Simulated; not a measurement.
Phonons of a relaxed structure of Ti by density-functional perturbation theory (low response-accuracy setting, no LO–TO term) at Γ and zone-boundary points with q components 0 or ½ of the primitive reciprocal vectors. Computed with r2SCAN (plane waves to 500 eV, PAW, scalar-relativistic). Γ-centred k-mesh 14×14×8, Fermi–Dirac smearing 0.05 eV. The values are rounded to 5 cm⁻¹; in metals and narrow-gap cells they move by 10 % and more with mesh and smearing.

```
CELL_PARAMETERS angstrom
      2.93591     0.00000     0.00000
     -1.46796     2.54258     0.00000
      0.00000     0.00000     4.63642
ATOMIC_POSITIONS crystal
  Ti 0.33333 0.66667 0.75000
  Ti 0.66667 0.33333 0.25000
```

Space group P6₃/mmc (No. 194), hcp (Mg type).

### Question
Is this structure dynamically stable at those wavevectors?

### Answer
No instability shows at these points (nothing beyond 15i cm⁻¹, the threshold used here). Other wavevectors were not sampled, so this does not prove stability.

### Question
Give the phonon wavenumbers.

### Answer
| q | wavenumbers (cm⁻¹; i marks imaginary) |
|---|---|
| Γ | 0 (×3), 145 (×2), 170 |
| M (½, 0, 0) | 115, 120, 215, 240, 255, 265 |
| A (0, 0, ½) | 105 (×4), 195 (×2) |
| L (½, 0, ½) | 185 (×2), 195 (×2), 290 (×2) |

No spin polarisation in the result.
